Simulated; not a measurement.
TiCdO3 (space group R-3)

```
TiCdO3
1.0
    2.59070     1.49574     4.86991
   -2.59070     1.49574     4.86991
    0.00000    -2.99149     4.86991
Ti Cd O
2 2 6
Direct
  0.85043   0.85043   0.85043
  0.14957   0.14957   0.14957
  0.63673   0.63673   0.63673
  0.36327   0.36327   0.36327
  0.80193   0.43820   0.03650
  0.19807   0.56180   0.96350
  0.03650   0.80193   0.43820
  0.96350   0.19807   0.56180
  0.43820   0.03650   0.80193
  0.56180   0.96350   0.19807
```

A phonon eigenvector at Γ is frozen into this cell: atom i moves by Q times the vector below, so Q is the largest atomic displacement, in Å. The cell is held. It is one choice among 2 degenerate patterns.

```
atom       x       y       z
----  ------  ------  ------
Ti1   -0.119   0.090   0.000
Ti2    0.119  -0.090   0.000
Cd3   -0.026  -0.078   0.000
Cd4    0.026   0.078   0.000
O5    -0.228  -0.686   0.692
O6     0.228   0.686  -0.692
O7    -0.069  -0.212  -0.159
O8     0.069   0.212   0.159
O9     0.261  -0.586  -0.533
O10   -0.261   0.586   0.533
```

Computed with LDA (plane waves to 420 eV, PAW, scalar-relativistic). k mesh 8×8×8 (Γ-centred), Fermi-Dirac smearing 0.05 eV. TiCdO3 is run without spin polarisation. TiCdO3 was relaxed with its symmetry unable to fall.

| Q (Å) | −dE/dQ from forces (eV/Å) |
|---|---|
| -0.280 | 4.489 |
| -0.233 | 3.584 |
| -0.187 | 2.750 |
| -0.140 | 1.983 |
| -0.093 | 1.274 |
| -0.047 | 0.616 |
| 0.000 | 0.000 |
| 0.047 | -0.585 |
| 0.093 | -1.148 |
| 0.140 | -1.699 |
| 0.187 | -2.244 |
| 0.233 | -2.792 |
| 0.280 | -3.347 |

Q: What harmonic wavenumber does the curvature at Q = 0 give?

A: 241 cm⁻¹. E″ = 12.84 eV/Å², M = Σ mᵢ|uᵢ|² = 60.3 u, ν̃ = 521.5·√(|E″|/M).

(A displaced cell: forces are minus the slopes of the energy, force constants its curvatures, and phonons follow from these.)
